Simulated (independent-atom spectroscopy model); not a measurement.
## Electron backscattering and penetration of Er₃Sb₄Au₃

Material: Er₃Sb₄Au₃, density 10.79 g/cm³ (from a DFT-relaxed cell). Simulated by single-scattering Monte Carlo in a thick homogeneous target (6000 tracks per energy, so values carry statistical noise): Dirac partial-wave elastic cross sections of free atoms and continuous slowing down by the Joy-Luo formula, without straggling or secondary electrons. Tracks are followed down to 3 % of the beam energy or 100 eV, whichever is larger.

Input settings:

```yaml
task: "sem"
elements: ["Er", "Sb", "Au"]
counts: [3, 4, 3]
density: 10.79   # g/cm^3
beam_energy: [5, 10, 15]   # keV
tilt: 0   # deg
```

Beam tilt 0° from the normal.

```csv
beam (keV),backscatter coefficient,mean exit energy / beam energy,depth holding 99 % of tracks (nm),median deposition depth (nm),radius holding 90 % of exits (nm)
5,0.43,0.75,120,33,55
10,0.44,0.75,320,90,160
15,0.45,0.76,590,170,300
```

Run: 0.94 s of CPU time on 1 thread of Intel(R) Xeon(R) Processor @ 2.60GHz (shared host), peak memory 0.87 GiB.
